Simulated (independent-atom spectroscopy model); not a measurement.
**NaCaNb₂O₆F: X-ray fluorescence**

Material: NaCaNb₂O₆F, density 4.08 g/cm³ (from a DFT-relaxed cell). Calculated with the Sherman equation for a thick sample under monochromatic light: primary fluorescence only, ideal detector. Only a fixed set of main lines is modelled (Kα, Kβ; from Sc Lℓ, Lη, Lα, Lβ1-4,6,15, Lγ1-3; from Gd Mα and Mβ, which are rough), and Siegbahn partners within 80 eV are merged at their weighted mean. Lines under 1 keV or 0.3 % are left out.

Conditions: 12 keV photons, incidence 45°, take-off 45° from the surface.

```csv
energy (keV),assignment,relative intensity,depth (μm)
1.902,Nb Lℓ,1.3,1.7
1.996,Nb Lη,0.41,1.9
2.166,"Nb Lα1,2",46.7,2.3
2.257,Nb Lβ1,18.0,2.6
2.312,Nb Lβ6,0.35,2.8
2.329,"Nb Lβ3,4",9.6,2.8
2.367,"Nb Lβ2,15",1.4,2.9
2.664,"Nb Lγ2,3",0.65,1.3
3.690,"Ca Kα1,2",100.0,2.5
4.013,"Ca Kβ1,3",15.4,3.1
```

The depth is the 1/e sampling depth of each line in this geometry.

No peak is listed for Na, O, F: its lines are not excited, lie outside the range or fall under the cut.
